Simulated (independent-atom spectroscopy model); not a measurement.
Line intensities are computed for a thin foil, without absorption or detector efficiency. Only a fixed set of main lines is modelled (Kα, Kβ; from Sc Lℓ, Lη, Lα, Lβ1-4,6,15, Lγ1-3; from Gd Mα and Mβ, which are rough), and Siegbahn partners within 80 eV are merged at their weighted mean. Lines under 0.5 % are left out. Conditions: 300 keV beam, spectrum up to 10 keV.

Q: Every element of the compound shows at least one peak. Which elements are present, and in what ratio?

| energy (keV) | relative intensity |
| --- | --- |
| 1.909 | 100.0 |
| 1.977 | 30.5 |
| 2.996 | 56.9 |
| 3.147 | 33.3 |
| 7.822 | 3.2 |
| 8.904 | 65.9 |
| 9.336 | 0.72 |

In this model the signal per atom, relative to the largest, is 0.878 for the peak at 1.909, 1.00 for the peak at 2.996.

A: ThOs₂. Assignments: 1.909 Os Mα1,2, 1.977 Os Mβ, 2.996 Th Mα1,2, 3.147 Th Mβ, 7.822 Os Lℓ, 8.904 Os Lα1,2, 9.336 Os Lη. Intensity over signal per atom gives Os 100.0/0.878 ≈ 110, Th 56.9/1.00 ≈ 57, in the ratio 2 : 1.
